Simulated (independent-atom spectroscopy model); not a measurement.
## Angle-resolved photoemission from 2.4 nm Ta on SiO₂

Model calculation of the angle-resolved photoelectron peak ratio of a uniform film on a substrate, with effective attenuation lengths from TPP-2M inelastic mean free paths (nominal band gaps) corrected for elastic scattering by the single-scattering albedo, Dirac-Hartree-Slater cross sections, magic-angle geometry in the dipole approximation. Angles are from the surface normal. Film Ta (15.11 g/cm³) on SiO₂ (2.2 g/cm³), photon energy 1253.6 eV, peaks Ta 4d5/2 (film) and O 1s (substrate).

Attenuation lengths: 1.33 nm for the film peak in the film, 1.03 nm for the substrate peak in the film and 2.05 nm in the substrate.

The ratio is R = R∞·[1 − exp(−d/(L_f cos θ))]/exp(−d/(L_s cos θ)), with L_f and L_s the first two lengths and R∞ = 2.012 the ratio of the bulk signals, which holds the third.

```csv
emission angle (°),film/substrate ratio
0,17.2
10,18.0
20,20.4
30,25.9
40,38.0
45,49.9
50,70.7
55,111
```
